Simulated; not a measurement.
The following input was run with an electronic-structure code.

```yaml
crystal:
  lattice:
    - [-2.2733401417, 2.2733401417, 5.1118435856]
    - [2.2733401417, -2.2733401417, 5.1118435856]
    - [2.2733401417, 2.2733401417, -5.1118435856]
  atoms:
    - { symbol: "Y", position: [0.75, 0.25, 0.5] }
    - { symbol: "Y", position: [0.25, 0.75, 0.5] }
    - { symbol: "Y", position: [0.5, 0.5, 0.0] }
    - { symbol: C, position: [0.0, 0.0, 0.0] }
basis:
  ecutwfc: 420
kpoints:
  mp_grid: { grid: [14, 14, 14] }
hamiltonian:
  xc: pbe
scf:
  occupations: { method: gaussian, width: 0.1 }
output:
  forces: true
  stress: true
  eigenvalues: true
  populations: true
  write_density: true
  write_potential: true
  elf: true
  volumetric_format: npy
```

Command:
```bash
dft run input.yaml --threads 1 --pin off --max-ram 1331MiB --backend cpu --events-out ev --progress --plain --runs-dir out
```

Computed with an electronic-structure code, DFT PBE, scalar-relativistic, plane waves, PAW.

Abridged output:

```
Pseudopotentials: kind: paw
Pseudopotential: Y, paw, valence charge 11, recommended cutoff 420 eV (normal)
Pseudopotential: C, paw, valence charge 4, recommended cutoff 420 eV (normal)
Functional definition: PBE
Crystal: 4 atoms, lattice volume = 105.674 Å³
Basis set: ecut = 420 eV, 2049 PW (Γ), exchange–correlation on 90×90×90 points (8 copies of the dense FFT grid, shifted against one another)
Bands: 23, of which v1, the nominal top of the filled ones, is band 19 counted from 1 (18 counted from 0)
Symmetry: 16 space group operations
Space group: I4/mmm (ITA 139), of the structure as read, at distance tolerance 4.7e-5 Å
k-points: 244 of 2744
Initial density: superposition of atomic densities (neutral atoms: chi_scale 0, normalization atom), corrected by the library's trained network
Initial wavefunctions: pseudopotential atomic-orbital guess
Functional: x = pbe(κ = 0.804, μ = 0.21951497), c = pbe(β = 0.06672455)
SCF iter   1: F=—  HF=-11792.877857 eV  |F-HF|=—  |Δ(HF+E_count)|=         —  Δρ=3.18e-3  dr2=1.68e-2  ethr=1.77e-3  ⟨swp⟩=4.3  Hψ=22343  notcnv=0
SCF iter   2: F=—  HF=-11792.876665 eV  |F-HF|=—  |Δ(HF+E_count)|=   1.19e-3  Δρ=1.82e-3  dr2=3.95e-3  ethr=4.54e-5  ⟨swp⟩=1.8  Hψ=9753  notcnv=0
SCF iter   3: F=—  HF=-11792.877490 eV  |F-HF|=—  |Δ(HF+E_count)|=   8.24e-4  Δρ=9.08e-4  dr2=1.51e-3  ethr=1.07e-5  ⟨swp⟩=2.0  Hψ=7133  notcnv=0
SCF iter   4: F=—  HF=-11792.877530 eV  |F-HF|=—  |Δ(HF+E_count)|=   4.07e-5  Δρ=1.90e-4  dr2=4.30e-5  ethr=4.07e-6  ⟨swp⟩=2.0  Hψ=6758  notcnv=0
SCF iter   5: F=—  HF=-11792.877677 eV  |F-HF|=—  |Δ(HF+E_count)|=   1.47e-4  Δρ=4.79e-5  dr2=2.67e-6  ethr=1.16e-7  ⟨swp⟩=2.0  Hψ=6918  notcnv=0
SCF iter   6: F=—  HF=-11792.877678 eV  |F-HF|=—  |Δ(HF+E_count)|=   2.71e-7  Δρ=1.23e-5  dr2=2.28e-7  ethr=7.22e-9  ⟨swp⟩=2.3  Hψ=7744  notcnv=0
SCF iter   7: F=-11792.877678 eV  HF=-11792.877678 eV  |F-HF|=3.28e-9  |Δ(HF+E_count)|=   3.86e-9  Δρ=3.04e-6  dr2=1.61e-8  ethr=2.70e-10  ⟨swp⟩=8.0  Hψ=32526  notcnv=0
SCF 1 converged in 7 iterations: F = -11792.877678 eV  dr2 = 1.61e-8
SCF converged after 7 iterations
Free energy (F): -11792.877678 eV
Harris-Foulkes:  -11792.877678 eV  (|F-HF|=3.28e-9)
Internal energy: -11792.857011 eV  (E = F + TS)
E sigma→0 (E₀):  -11792.867344 eV
Entropy (-TS):   -0.020667 eV (-5.167 meV/atom)
Fermi energy:    9.248354 eV
--- Per-component energies (eV) ---
  E_band       = -357.097481
  E_kinetic    = 989.252745
  E_local      = -1906.227241  (includes V_loc(G=0)·N_el)
  E_nonlocal   = 177.585676
  E_hartree    = 598.631599
  E_xc         = -563.286956
  E_vxc        = -650.452536  (∫ρ·V_xc dr)
  E_paw        = -8573.781818  (= ΣΔE_a)
  E_vpaw       = -164.518310  (= ΣTr[D̂ρ^β])
  E_aug_tail   = 0.000012  (compensation charges beyond the density's cutoff)
  E_ewald      = -2515.031027
  E_smearing   = -0.020667  (= −TS)
--- Forces (eV/Å), atoms counted from 1 ---
  atom   1  Y      0.00000000     0.00000000     0.00000000
  atom   2  Y      0.00000000     0.00000000     0.00000000
  atom   3  Y      0.00000000     0.00000000     0.00000000
  atom   4  C      0.00000000     0.00000000     0.00000000
--- Stress (GPa, compression-positive) ---
       -8.067075       0.000000       0.000000
        0.000000      -8.067075       0.000000
        0.000000       0.000000      -2.406147
  P = ⅓ Tr σ = -6.1801 GPa (-61.801 kbar)
--- Band table (eV; the first three rows and the last of 244) ---
  k-point 0: bands = ["-33.6811", "-33.5032", "-33.3653", "-13.9360", "-13.7866", "-13.7866", "-13.6914", "-13.6914", "-13.4387", "-13.2858", "-13.0957", "-13.0957", "0.5191", "6.1416", "7.3161", "8.1634", "8.1634", "8.7554", "9.0593", "9.1025", "9.8134", "10.4207", "10.4207"]
  k-point 1: bands = ["-33.6799", "-33.5005", "-33.3691", "-13.9366", "-13.7844", "-13.7515", "-13.7029", "-13.6928", "-13.4318", "-13.2884", "-13.1375", "-13.0928", "0.5517", "6.1871", "7.3725", "7.9106", "8.1388", "8.8448", "9.0803", "9.3589", "9.9022", "10.2783", "10.4312"]
  k-point 2: bands = ["-33.6765", "-33.4927", "-33.3799", "-13.9431", "-13.7721", "-13.7326", "-13.6969", "-13.6523", "-13.4150", "-13.2972", "-13.2525", "-13.0845", "0.6372", "6.2470", "7.5191", "7.6925", "8.0812", "9.0349", "9.0574", "9.7983", "9.9151", "10.1558", "10.4117"]
  k-point 243: bands = ["-33.6631", "-33.5218", "-33.3654", "-13.8940", "-13.8940", "-13.6291", "-13.6154", "-13.5665", "-13.5665", "-13.4326", "-13.1095", "-13.1095", "0.7253", "5.7211", "7.1563", "8.6665", "8.7506", "8.7506", "8.8579", "8.8579", "8.9682", "9.4799", "10.3346"]
--- Löwdin populations: 4 sites ---
  site symbol q [e]
     0      Y     10.7473
     1      Y     10.7473
     2      Y     10.6097
     3      C      4.7336
  spilling = 0.004381 (of n_electrons = 37.000000)
```

Self-consistency was reached.

Run time: the PBE single point behind this (4 atoms in its input) needed 2.1 min of wall time on one thread (processor not recorded). The program was a development build.
